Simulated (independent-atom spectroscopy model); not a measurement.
Model calculation of the specular X-ray reflectivity by Parratt recursion with Névot-Croce roughness and Henke factors; no beam divergence or background; θ is the grazing angle of incidence, not 2θ. Photon energy 8047.8 eV (λ = 1.5406 Å).

Question: A film of PbS lies on GaAs (density 5.32 g/cm³, roughness 0.42 nm). What thickness, density and surface roughness give this curve?

```csv
θ (°),log₁₀ R
0.08,-0.02
0.11,-0.03
0.14,-0.04
0.17,-0.05
0.2,-0.06
0.23,-0.08
0.26,-0.10
0.29,-0.13
0.32,-0.20
0.35,-0.40
0.38,-0.85
0.41,-0.97
0.44,-1.25
0.47,-1.54
0.5,-1.52
0.53,-1.63
0.56,-1.92
0.59,-2.06
0.62,-1.99
0.65,-2.06
0.68,-2.30
0.71,-2.48
0.74,-2.40
0.77,-2.38
0.8,-2.54
0.83,-2.78
0.86,-2.80
0.89,-2.70
0.92,-2.74
0.95,-2.94
0.98,-3.12
1.01,-3.05
1.04,-2.97
1.07,-3.05
1.1,-3.26
1.13,-3.37
1.16,-3.28
1.19,-3.22
1.22,-3.32
1.25,-3.52
```

Answer: The curve was made with thickness 29.1 nm, density 7.21 g/cm³ and roughness 0.17 nm. In a fit the fringe spacing fixes the thickness, the fringe contrast, and the critical angle where the film's is the higher one, the density, and the decay at high angle the roughness. Three successive clear minima on this grid, from 0.86° to 1.13°, give λ/(2Δsin θ) ≈ 33 nm without a refraction correction.
